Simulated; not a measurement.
TiPbO3:
```xyz
5
Lattice="3.9665 0.0000 0.0000 0.0000 3.9665 0.0000 0.0000 0.0000 3.9665" Properties=species:S:1:pos:R:3 pbc="T T T"
Ti     1.9833     1.9833     1.9833
Pb     0.0000     0.0000     0.0000
O      1.9833     0.0000     1.9833
O      0.0000     1.9833     1.9833
O      1.9833     1.9833     0.0000
```

PBE in a plane-wave PAW code gives a gap of 1.66 eV without spin–orbit coupling, maximum at X, minimum at Γ.

### Question
What happens when spin–orbit coupling is switched on?

### Answer
The gap shrinks by 0.04 eV, to 1.62 eV; maximum at X, minimum at Γ.

### Question
Give the electron effective mass with spin–orbit coupling, band 1 of 2 at the edge.

### Answer
1.4 along [100], 0.93 along [110], 0.73 along [111] (mₑ).

### Question
Give the electron effective mass with spin–orbit coupling, band 2 of 2 at the edge.

### Answer
0.47 along [100], 0.56 along [110], 0.67 along [111] (mₑ).

### Question
Give the hole effective mass with spin–orbit coupling.

### Answer
0.23, 0.76, 0.76 mₑ (principal values).

Space group Pm-3m (cubic perovskite). This is a known high-temperature phase of the composition, computed here at zero pressure and temperature. Symmetry was held in the PBE relaxation. At this level the phase is dynamically unstable (imaginary phonons). The run is not spin-polarised.

Potentials: the later of the program's two PAW sets.
